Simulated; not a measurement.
MgSnP₂ as one 4-atom ordering (P-4m2) on the zincblende lattice at its r2SCAN geometry, run in a PAW code at 3 levels of theory. Spin-unpolarised throughout. Whether this structure exists isn't addressed.

The DDH-PBE0 input:
```yaml
crystal:
  lattice:
    - [4.0847604037, 0.0, 0.0]
    - [0.0, 4.0847604037, 0.0]
    - [0.0, 0.0, 5.9698509109]
  atoms:
    - { symbol: Mg, position: [0.0, 0.0, 0.0] }
    - { symbol: P, position: [0.0, 0.5, 0.2485162037] }
    - { symbol: Sn, position: [0.5, 0.5, 0.5] }
    - { symbol: P, position: [0.5, 0.0, 0.7514837963] }
  host: atoms
kpoints:
  mp_grid: { grid: [4, 4, 4] }
  band_path:
    path:
      - [0.0, 0.0, 0.0]
      - [0.0, 0.5, 0.0]
      - [0.5, 0.5, 0.0]
      - [0.0, 0.0, 0.5]
      - [0.0, 0.5, 0.5]
      - [0.5, 0.5, 0.5]
    npoints: 1
hamiltonian:
  xc:
    exchange: pbe
    correlation: pbe
    exx: { coeff: inverse_dielectric }
scf:
  occupations: { method: fixed }
  n_extra_bands: 5
output:
  forces: true
  stress: true
  eigenvalues: true
```

Main results, then, where recorded, the levels near the gap in eV from the Fermi energy (columns number the bands from 0), one row a point of the path (Γ, X, M, Z, R, A):
```
Crystal: 4 atoms, lattice volume = 99.609 Å³
Symmetry: 8 space group operations
Space group: P-4m2 (ITA 115)
```
```
ε∞ on k-mesh 4×4×2 of a primitive cell: xx 10.0053, yy 10.0053, zz 9.1333; 3/Tr ε∞, of that cell with its empty space = 0.10293767093579245
Basis set: ecut = 420 eV, 1923 PW (Γ)
Bands: 22, of which v1, the nominal top of the filled ones, is band 17 counted from 1 (16 counted from 0)
k-points: 18 of 64 (time reversal used)
hybrid outer 1: dexx = +1.162e-3 eV, tail = 1.57e-6 eV
hybrid outer 2: dexx = +8.282e-9 eV, tail = 8.84e-10 eV, Δε = 3.62e-4 eV, ΔF = 1.74e-4 eV/Å
Free energy (F): -9462.719787 eV
Fermi energy:    5.383374 eV
--- Forces (eV/Å), atoms counted from 1 ---
  atom   1  Mg      0.00000      0.00000      0.00000
  atom   2  P       0.00000      0.00000    -0.03636
  atom   3  Sn      0.00000      0.00000      0.00000
  atom   4  P       0.00000      0.00000      0.03636
--- Stress (GPa, compression-positive) ---
        0.867691       0.000000       0.000000
        0.000000       0.867691       0.000000
        0.000000       0.000000       0.436768
  P = ⅓ Tr σ = 0.7240 GPa (7.240 kbar)
```
```tsv
band_12	band_13	band_14	band_15	band_16	band_17	band_18	band_19
-2.303	-2.303	-0.299	0.000	0.000	1.193	1.999	4.073
-3.140	-2.793	-2.770	-1.578	-0.292	2.644	5.153	5.310
-3.389	-3.149	-2.325	-2.325	-1.369	1.824	2.248	2.248
-2.398	-2.017	-2.017	-0.634	-0.634	2.406	2.692	4.448
-4.461	-1.516	-1.312	-0.781	-0.265	1.299	3.896	4.581
-3.741	-2.887	-2.783	-2.783	-2.264	4.146	4.453	4.453
```

The DDH-PBE0 gap is direct at Γ: 1.19 eV.

Q: Another run on the same cell gave
```
Basis set: ecut = 420 eV, 1923 PW (Γ)
Bands: 22, of which v1, the nominal top of the filled ones, is band 17 counted from 1 (16 counted from 0)
k-points: 18 of 64 (time reversal used)
hybrid outer 1: dexx = +1.566e-2 eV, tail = 5.85e-5 eV
hybrid outer 2: dexx = +7.600e-7 eV, tail = 2.49e-8 eV, Δε = 3.44e-3 eV, ΔF = 7.33e-4 eV/Å
Free energy (F): -9465.871367 eV
Fermi energy:    4.882696 eV
--- Forces (eV/Å), atoms counted from 1 ---
  atom   1  Mg      0.00000      0.00000      0.00000
  atom   2  P       0.00000      0.00000      0.09992
  atom   3  Sn      0.00000      0.00000      0.00000
  atom   4  P       0.00000      0.00000    -0.09992
--- Stress (GPa, compression-positive) ---
       -0.222735       0.000000       0.000000
        0.000000      -0.222735       0.000000
        0.000000       0.000000      -0.628043
  P = ⅓ Tr σ = -0.3578 GPa (-3.578 kbar)
```
```tsv
band_12	band_13	band_14	band_15	band_16	band_17	band_18	band_19
-2.411	-2.411	-0.262	0.000	0.000	2.054	2.817	4.962
-3.347	-2.931	-2.876	-1.600	-0.350	3.572	6.080	6.302
-3.634	-3.270	-2.427	-2.427	-1.491	2.670	3.045	3.045
-2.478	-2.091	-2.091	-0.682	-0.682	3.246	3.613	5.331
-4.745	-1.536	-1.330	-0.816	-0.322	2.146	4.815	5.532
-3.896	-3.092	-2.904	-2.904	-2.444	5.179	5.347	5.347
```
Which level of theory gave it?

A: It is PBE0, judged by the exchange loop and the size of the gap (a near hybrid could fit too), on 4×4×4; the blocks that differ from the first input, but for the band path:
```yaml
hamiltonian:
  xc: pbe0
```
(crystal.host left out)
With PBE0 the gap is 2.05 eV and direct, at Γ. The mean pressure at these positions is -0.4 GPa, compression counted positive. The stress of a hybrid is loosely converged here.

Hartree-Fock. Against the first input these blocks differ (the band path and keys that only write files left aside):
```yaml
hamiltonian:
  xc: hf
```
(crystal.host left out)

```
Basis set: ecut = 420 eV, 1923 PW (Γ)
Bands: 22, of which v1, the nominal top of the filled ones, is band 17 counted from 1 (16 counted from 0)
k-points: 18 of 64 (time reversal used)
hybrid outer 1: dexx = +7.880e-1 eV, tail = 1.16e-2 eV
hybrid outer 2: dexx = +5.580e-4 eV, tail = 8.08e-5 eV, Δε = 3.70e-2 eV, ΔF = 1.28e-2 eV/Å
hybrid outer 3: dexx = +6.651e-6 eV, tail = 6.57e-7 eV, Δε = 3.27e-3 eV, ΔF = 2.04e-3 eV/Å
hybrid outer 4: dexx = +8.055e-8 eV, tail = 1.03e-8 eV, Δε = 2.17e-4 eV, ΔF = 5.62e-5 eV/Å
Free energy (F): -9365.374147 eV
Fermi energy:    3.464279 eV
--- Forces (eV/Å), atoms counted from 1 ---
  atom   1  Mg      0.00000      0.00000      0.00000
  atom   2  P       0.00000      0.00000      0.32624
  atom   3  Sn      0.00000      0.00000      0.00000
  atom   4  P       0.00000      0.00000    -0.32624
--- Stress (GPa, compression-positive) ---
        2.095358       0.000000       0.000000
        0.000000       2.095358       0.000000
        0.000000       0.000000       1.640649
  P = ⅓ Tr σ = 1.9438 GPa (19.438 kbar)
```
```tsv
band_12	band_13	band_14	band_15	band_16	band_17	band_18	band_19
-2.841	-2.841	-0.164	0.000	0.000	7.089	7.518	10.026
-4.174	-3.453	-3.215	-1.628	-0.628	8.775	11.165	11.650
-4.660	-3.708	-2.845	-2.845	-2.052	7.513	7.657	7.657
-2.738	-2.380	-2.380	-0.842	-0.842	8.033	8.766	10.348
-5.891	-1.564	-1.418	-1.004	-0.602	7.093	9.965	10.750
-4.430	-3.968	-3.337	-3.337	-3.174	10.268	10.268	10.833
```

With Hartree-Fock the gap is 7.09 eV and direct, at Γ. The lowest empty level at R lies only 4 meV higher, so the place of the conduction bottom isn't settled. The mean pressure at these positions is +1.9 GPa, compression counted positive. (The program warns that its thresholds are loose for a hybrid's stress.)

Totals of different functionals can't be compared.

The runs are scalar-relativistic, without spin-orbit coupling.

The meshes of the hybrids are coarse, so their gaps aren't converged to the digits shown.

Time and hardware: 7 timed runs behind this (inputs of 4 atoms) needed 15 s to 4.5 min of wall time each (median 2.4 min), on 2 threads of Arm Neoverse N1. Among them: PBE band structure, 15 s; PBE relaxation, 39 s; r2SCAN relaxation, 59 s; PBE0 single point, 2.4 min. Launch command: `dft run input.yaml --threads 2 --pin off --max-ram 2211MiB --backend cpu --events-out ev --progress --plain --runs-dir out`. This isn't a like-for-like benchmark. The machines were shared with other jobs. The program was a development build.
